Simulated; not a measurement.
## KCdCO3F: which input changes reach the field gradients?

Cell: an entry of the Crystallography Open Database (COD).

Space group P-6c2 (No. 188); a = 5.1349, c = 8.8460 Å, γ = 120.00°.

| site | Wyckoff | site symmetry | x | y | z |
| --- | --- | --- | --- | --- | --- |
| K | 2e | 3.2 | 0.6667 | 0.3333 | 0.5000 |
| Cd | 2b | -6.. | 0.0000 | 0.0000 | 0.2500 |
| C | 2d | -6.. | 0.3333 | 0.6667 | 0.2500 |
| O | 6k | m.. | 0.4062 | 0.9453 | 0.2500 |
| F | 2a | 3.2 | 0.0000 | 0.0000 | 0.5000 |

One atom of each set is listed.

Reference run. Computed with an electronic-structure code: DFT, PBE, plane waves and PAW, scalar-relativistic, 420 eV cutoff, Γ-centred 5×5×3 k-points, Fermi–Dirac smearing 0.02 eV.

It gives V_zz (10²¹ V/m²) O 11.10 (η 0.55), F 8.69 (η 0.00), C 2.54 (η 0.00), among others. Each of these runs changes the input as listed (caps on SCF iterations aside):

A. kpoints.mp_grid.shift: not typed → [0.5, 0.5, 0.5]
B. scf.occupations.width: 0.02 → not typed; scf.occupations.method: fermi_dirac → tetrahedron_uncorrected; total_charge: not typed → 1

Question: Which of these changes matter for the gradients?

Answer: 

| run | O V_zz (η) | F V_zz (η) | C V_zz (η) | largest change of a gradient tensor, all atoms | note |
| --- | --- | --- | --- | --- | --- |
| A | 11.10 (0.55) | 8.69 (0.00) | 2.54 (0.00) | 0.00 | converged; the mesh lowers the symmetry |
| B | 9.27 (0.21) | 12.44 (0.00) | 2.46 (0.00) | 5.01 | converged; cell charge +1 on a uniform background; no gap left; odd number of electrons without spin polarisation |

Run B moves them most, on O (V_zz from 11.10 to 9.27).

Run B changes scf.occupations, total_charge together, so the table can't tell their shares apart.

On the reference run: At this cell the principal stresses reach 5 GPa in size with PBE, which can matter for small gradients. The largest force is 0.5 eV/Å, so the atoms aren't at the calculated equilibrium and relaxing them would move these values. Without spin–orbit coupling (the program notes it for Cd) the gradients can shift by some per cent, and by up to a factor of two, as the program warns.

Cost: 3 timed runs behind this (inputs of 14 atoms) needed 16 to 25 s of wall time each, on one thread of Intel Xeon Platinum 8488C (Sapphire Rapids). Launch command: `dft run input.yaml --threads 1 --pin off --max-ram 2560MiB --backend cpu --events-out ev --progress --plain --runs-dir out`. The hosts were shared, so the times are rough. The program was a development build.
